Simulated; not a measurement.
SiBCN in space group P3m1 (No. 156; B on 1b, Si on 1c, C on 1b, N on 1c) under volume change, plane-wave PAW PBEsol, shape and atoms relaxed at each volume.

```
V (Å³/atom)  E − E(relaxed) (meV/atom)  P (GPa)
-----------  -------------------------  -------
7.478                              ___      ___
7.725                             26.9    18.36
7.971                              ___      ___
8.218                              0.0     0.01
8.464                              5.8    -7.37
8.711                             22.2   -13.76
8.957                             47.7   -19.29
```

Problem. Some entries are withheld; supply them.

Solution. 
- 7.971, E − E(relaxed) (meV/atom): 6.4
- 7.971, P (GPa): 8.53
- 7.478, E − E(relaxed) (meV/atom): 63.7
- 7.478, P (GPa): 29.73

Problem. What does a third-order Birch–Murnaghan fit give for V₀, B₀ and B′?

Solution. V₀ = 8.22 Å³/atom, B₀ = 264 GPa, B′ = 3.8.

The start of the workflow was typed in or built on a structure type; neither database checked (COD, Materials Project) lists it. Its standing as an ambient phase is unchecked. Symmetry was held in the PBEsol relaxation; phonons on a q-mesh show no instability. The volume moved by -19 % from the start of the relaxation.

Potentials: the earlier of the program's two PAW sets. The files were generated under PBE; for other functionals the program regenerates the frozen cores, and for LDA and PBEsol the local potential too.
